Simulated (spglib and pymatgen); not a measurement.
Space group Fm-3m (No. 225); a = 6.4514 Å, b = 6.4514 Å, c = 6.4514 Å, α = 90.00°, β = 90.00°, γ = 90.00°

| atom | site | symmetry | x | y | z |
|---|---|---|---|---|---|
| Ba | 4a | m-3m | 0.0000 | 0.0000 | 0.0000 |
| S | 4b | m-3m | 0.5000 | 0.5000 | 0.5000 |

**Question.** Decompose the zone-centre vibrations into irreducible representations and say which are IR or Raman active.

**Answer.** Point group m-3m, 2 atoms in the primitive cell, 6 modes. Γ = 2T1u. Acoustic: T1u. IR active: T1u. Raman active: none. Silent: none. (Labels as in phonopy's character tables, standard setting.)

Coordinates from mp-1500 of the Materials Project (computed, not measured). Analysis: spglib and pymatgen, 0.01 Å.
